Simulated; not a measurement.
Question: Each is relaxed and computed with PBEsol (plane waves, PAW). Which is the only metal?
(A) BAs, P6_222 (B on 3d, As on 3c)
(B) CaO, CsCl type
(C) BIr, CsCl type
(D) AlBN2, chalcopyrite

Answer: C, BIr, CsCl type. BIr: metal; AlBN2: gap 2.69 eV (direct); BAs: gap 0.31 eV (indirect); CaO: gap 2.69 eV (indirect). Constructed cells (a structure type filled with these elements, in neither database checked): BIr, CsCl type. Typed or built starts, not in the databases checked: AlBN2, chalcopyrite; BAs, P6_222 (B on 3d, As on 3c). Not the usual ambient phase: BAs, P6_222 (B on 3d, As on 3c); CaO, CsCl type. Unstable at this level: BIr, CsCl type; CaO, CsCl type. All cells were relaxed under the symmetry of their starts (and spin orders); stability against distortions was not tested throughout. Rows with no word on spin ran without spin polarisation. Scalar-relativistic: spin–orbit coupling is off unless named, which matters more the heavier the elements.

Potentials: the earlier of the program's two PAW sets. The files were generated under PBE; for other functionals the program regenerates the frozen cores, and for LDA and PBEsol the local potential too.
